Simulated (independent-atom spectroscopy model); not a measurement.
# X-ray reflectivity of Si / InP

Model calculation of the specular X-ray reflectivity by Parratt recursion with Névot-Croce roughness and Henke factors; no beam divergence or background; θ is the grazing angle of incidence, not 2θ. Photon energy 17479.3 eV; layers from the top.

```
layer  density (g/cm³)  thickness (nm)  roughness of its top (nm)
   Si              2.1            14.2                       0.39
  InP             4.81       substrate                       0.59
```

(θ (°), log₁₀ R): (0.080, -0.01), (0.110, -0.02), (0.140, -0.61), (0.170, -1.22), (0.200, -1.86), (0.230, -3.49), (0.260, -2.79), (0.290, -2.52), (0.320, -2.76), (0.350, -3.54), (0.380, -4.48), (0.410, -3.46), (0.440, -3.38), (0.470, -3.73), (0.500, -4.84), (0.530, -4.55), (0.560, -4.04), (0.590, -4.08), (0.620, -4.54), (0.650, -5.76), (0.680, -4.86), (0.710, -4.58), (0.740, -4.72), (0.770, -5.29), (0.800, -5.89), (0.830, -5.24), (0.860, -5.10), (0.890, -5.33), (0.920, -5.93), (0.950, -6.05), (0.980, -5.66), (1.010, -5.63), (1.040, -5.91), (1.070, -6.42), (1.100, -6.32), (1.130, -6.10), (1.160, -6.16), (1.190, -6.46), (1.220, -6.79), (1.250, -6.66)

The reflectivity stays below one half from 0.14° on. Away from its ends the grid shows 8 minima deeper than 0.02 in log₁₀ R, and log₁₀ R is -6.7 at 1.25°.
